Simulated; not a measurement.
**Question.** Name crystals whose computed values (DFT-PBE with PAW potentials) fall in these windows: electron conductivity mass (mₑ) 0.13 to 0.19; B₀ by P(V) fit (GPa) 140 to 180.

**Answer.** 

```json
[
 {"crystal": "YN, rock salt", "electron conductivity mass (mₑ)": "0.16", "B₀ by P(V) fit (GPa)": "159"}
]
```
Others may fit too.

The cell was relaxed under the symmetry of its start. Rows with no word on spin ran without spin polarisation. Spin–orbit coupling is left out wherever it is not named.

Potentials: the later of the program's two PAW sets.
